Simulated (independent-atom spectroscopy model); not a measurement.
# Si₃N₄: photoelectron survey

Material: Si₃N₄, density 3.17 g/cm³ (nominal value). Simulated without chemical shifts from Dirac-Slater cross sections, dipole angular factors and TPP-2M paths; analyser transmission is flat. The TPP-2M gap parameter is 5.3 eV. At this photon energy non-dipole terms are ignored and TPP-2M is extrapolated. Listed are full shells bound by more than 14 eV, with kinetic energy above 150 eV and area above 1 % of the strongest (a doublet is listed only if both partners pass the cuts on binding and kinetic energy, and then whole if its stronger partner passes 1 %); Auger lines and the 2s levels of N, O and F are left out, and shallow levels are bands in real solids.

Conditions: photon energy 5414.7 eV, 54.7° between source and analyser.

```tsv
binding energy (eV)	assignment	relative intensity
99.2	Si 2p3/2	1.4
99.8	Si 2p1/2	0.71
149.7	Si 2s	8.4
401.6	N 1s	11.1
1839.0	Si 1s	100.0
```

Q: How do the shares of the listed intensity compare with the atomic fractions?

A: Si: 90.9 % of the intensity, 42.9 % of the atoms; N: 9.1 % of the intensity, 57.1 % of the atoms. Subshell cross sections and mean free paths differ from peak to peak.
